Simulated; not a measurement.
## How far is PAW off for BaTiO$_{3}$?

```
Ba Ti O
1.0
     2.79939    1.61623    2.31773
    -2.79939    1.61623    2.31773
     0.00000   -3.23246    2.31773
Ba Ti O
1 1 3
Cartesian
  0.0000 0.0000 0.0000
  0.0000 0.0000 3.5739
  0.0000 -1.5836 4.5536
  -1.3714 0.7918 4.5536
  1.3714 0.7918 4.5536
```

Atom numbers follow the list: Ba1, Ti2, O3, O4, O5.

The geometry is COD entry 9014756, unchecked; take it as a test cell. The listed cell was then made from it by scaling, straining or moving an atom.

No spin–orbit coupling, which matters for the heavy atoms here.

Levels of theory: DFT, LDA, PAW with the program's default frozen-core files, scalar-relativistic; DFT, LDA, all-electron PAW with datasets made for the crystal, scalar-relativistic; DFT, LDA, all-electron LAPW, scalar-relativistic.

For PAW: a Γ-centred 9×9×9 k mesh, Fermi–Dirac smearing of 0.05 eV, cutoff 420 eV, no spin polarisation; the PAW files were made with PBE, and the program remakes their frozen cores for this functional. The crystal-made all-electron datasets (AE datasets) take a cutoff of 600 eV at this cell. LAPW targets a basis error of 1 meV/atom. The runs share mesh, smearing and spin set-up. Plane-wave (PAW) pressures include the program's estimate of the Pulay term.

Stress and pressure are positive in compression.

The change that made this cell: equal xx and yy strain of -1 %.

No spin–orbit coupling: at heavy atoms the gradients can be off by tens of per cent for that reason.

```tsv
quantity	PAW	AE datasets	LAPW
pressure (GPa)	-2.62	-2.49	-2.48
stress xx (GPa)	-1.72	-1.58	-1.58
stress zz (GPa)	-4.42	-4.29	-4.29
force on Ba1, z (eV/Å)	0.112	0.112	0.112
force on Ti2, z (eV/Å)	-0.082	-0.109	-0.109
force on O3, y (eV/Å)	-0.198	-0.213	-0.213
largest principal field gradient Vzz at Ba1 (10²¹ V/m²)	1.23	1.24	–
largest principal field gradient Vzz at Ti2 (10²¹ V/m²)	0.83	0.86	–
largest principal field gradient Vzz at O3 (10²¹ V/m²)	1.71	?	–
```

Fill in "AE datasets" for the row "largest principal field gradient Vzz at O3 (10²¹ V/m²)".

1.62.

Timing: 3 timed runs behind this (inputs of 5 atoms) needed 10 s to 2.6 min of wall time each, on 2 threads of Arm Neoverse V1. Launch command: `dft run input.yaml --threads 2 --pin off --max-ram 8192MiB --backend cpu --events-out ev --progress --plain --runs-dir out`. The hosts were shared with other jobs. The program was a development build.
